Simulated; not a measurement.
**Na2La2PtO6: ¹³⁹La NMR of the central transition**

Cell: a computed structure from the Materials Project (it need not be an observed phase).

Space group C2 (No. 5); a = 9.5458, b = 9.4665, c = 6.7536 Å, β = 91.31°.

| site | Wyckoff | site symmetry | x | y | z |
| --- | --- | --- | --- | --- | --- |
| Na1 | 2a | 2 | 0.5000 | 0.2470 | 0.0000 |
| Na2 | 2b | 2 | 0.5000 | 0.7574 | 0.5000 |
| Na3 | 4c | 1 | 0.3228 | 0.9297 | 0.8614 |
| La5 | 4c | 1 | 0.6760 | 0.0650 | 0.6512 |
| La7 | 2a | 2 | 0.5000 | 0.6229 | 0.0000 |
| La8 | 2b | 2 | 0.5000 | 0.3922 | 0.5000 |
| Pt | 4c | 1 | 0.2530 | 0.2472 | 0.7538 |
| O11 | 4c | 1 | 0.8748 | 0.9257 | 0.8169 |
| O12 | 4c | 1 | 0.4395 | 0.1462 | 0.6871 |
| O13 | 4c | 1 | 0.2579 | 0.1818 | 0.0481 |
| O14 | 4c | 1 | 0.2531 | 0.8147 | 0.5338 |
| O15 | 4c | 1 | 0.4288 | 0.8534 | 0.1936 |
| O16 | 4c | 1 | 0.8701 | 0.0779 | 0.3283 |

One atom of each set is listed; the run and its k-mesh use a cell of 22 atoms with edges of 6.72, 6.72, 6.75 Å.

The numbers come from a DFT calculation (r2SCAN, plane waves and PAW, scalar-relativistic, 500 eV cutoff, Γ-centred 3×3×3 k-points, Fermi–Dirac smearing 0.02 eV).

¹³⁹La has I = 7/2 and Q = 206.0 mb (Pyykkö 2018); at 35.2 T its Larmor frequency is ν₀ = 213.4 MHz (from the bare nuclear moment; shielding lowers the observed one by a per cent or two). Only the quadrupole interaction is simulated: positions count from each site's isotropic chemical shift, and shift anisotropy, dipolar and J coupling are left out.

(1) What does the ¹³⁹La spectrum (static powder) show for each site?

## Answers

(1) 

```json
{"site": "La5", "first shell": "8 O at 2.38–2.90 Å", "C_Q (MHz)": "-59.6", "η": "0.19", "P_Q (MHz)": "60.0", "δ_QIS (ppm)": "-202", "breadth (kHz)": "258"}
{"site": "La7", "first shell": "8 O at 2.53–2.64 Å", "C_Q (MHz)": "-60.0", "η": "0.84", "P_Q (MHz)": "66.7", "δ_QIS (ppm)": "-249", "breadth (kHz)": "396"}
{"site": "La8", "first shell": "8 O at 2.43–2.72 Å", "C_Q (MHz)": "-71.8", "η": "0.06", "P_Q (MHz)": "71.8", "δ_QIS (ppm)": "-289", "breadth (kHz)": "337"}
```

δ_QIS = −(ν_Q²/30ν₀²)[I(I+1) − 3/4](1 + η²/3) × 10⁶ ppm with ν_Q = 3|C_Q|/[2I(2I−1)]; it falls as 1/B₀² in ppm, and the breadth as 1/B₀ in kHz.

The largest force is 0.4 eV/Å, so the atoms aren't at the calculated equilibrium and relaxing them would move these values. Without spin–orbit coupling (the program notes it for La) the gradients can shift by some per cent, and by up to a factor of two, as the program warns.

The run behind this (22 atoms in its input) took 2.4 min of wall time on one thread of Arm Neoverse V1. The command was `dft run input.yaml --threads 1 --pin off --max-ram 2560MiB --backend cpu --events-out ev --progress --plain --runs-dir out`. The host was shared, so the time is rough. The program was a development build.
